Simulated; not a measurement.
**KAcSe2 in the NaFeO2-type structure**

The computed numbers are results of PBEsol, scalar-relativistic (no spin polarisation) in a plane-wave PAW code at 600 eV, Γ-centred 6×6×6 mesh, 0.05 eV Gaussian smearing. The datasets are the program's generated set soft_2.

```
K Ac Se
1.0
     2.26132    1.30557    7.56800
    -2.26132    1.30557    7.56800
     0.00000   -2.61115    7.56800
K Ac Se
1 1 2
Direct
  0.50000 0.50000 0.50000
  0.00000 0.00000 0.00000
  0.26010 0.26010 0.26010
  0.73990 0.73990 0.73990
```

This is a trial structure made by placing the elements on a prototype's sites, so it needn't be the stable form.

The run above is the reference. The same cell was run again with other input settings; several of them aren't fit for production, so the rows show the settings' effect and aren't properties of the material.

| keys changed | outcome | ΔE (meV/atom) | P (GPa) | gap on the mesh (eV) | cell moment (μB) | largest force component (eV/Å) | SCF iterations | rough core-seconds | new warnings |
| --- | --- | --- | --- | --- | --- | --- | --- | --- | --- |
| none (reference) | converged | 0.0 | 0.0 | 2.38 | – | 0.006 | – | – | – |
| kpoints.mp_grid.shift: [0.5, 0.5, 0.5] | converged | 0.0 | 0.0 | 2.42 | – | 0.006 | 9 | 22 | – |
| kpoints.mp_grid.grid: [6, 6, 6] → [9, 9, 9] | converged | -0.2 | 0.0 | 2.40 | – | 0.005 | 9 | 50 | – |
| scf.eigensolver.kind: "davidson"; basis.precision: "f64" | converged | 0.0 | 0.0 | 2.38 | – | 0.006 | 9 | 23 | – |

ΔE is the energy with the smearing extrapolated to zero. It is left out where the change alters the Hamiltonian or the spin treatment. The varied runs start from atomic densities (corrected by the program's trained start where that serves), with the default search for lower states unless a row changes it.

Question: What happens with these changes: hamiltonian.pseudopotentials: {"kind": "paw", "source": "jth"}; kpoints.mp_grid.grid: [6, 6, 6] → [2, 2, 2]; scf.occupations.width: 0.05 → null; scf.occupations.method: "gaussian" → "tetrahedron_uncorrected"?

Answer: outcome refused, SCF iterations 0, rough core-seconds 0.1. Message: inconsistent input (hamiltonian.pseudopotentials.source, hamiltonian.xc, hamiltonian.pseudopotentials.xc_functional): this build's library has no table of `source: jth` for `kind: paw` and the PBEsol files: it has one for `kind: paw` and the PBE files, or for `kind: paw` and the LDA files. Leave `source` out

1 further run (cut off, refused for memory, with changed atoms or starts, or in doubt) is left out.

Of the reference: Kohn–Sham gaps of semilocal functionals lie under measured ones, often by a third or more. No spin–orbit coupling, a notable omission for heavy elements.

Hardware used for the timed runs behind this: 4 threads of Arm Neoverse V1. The hosts were shared, and the program was a development build.
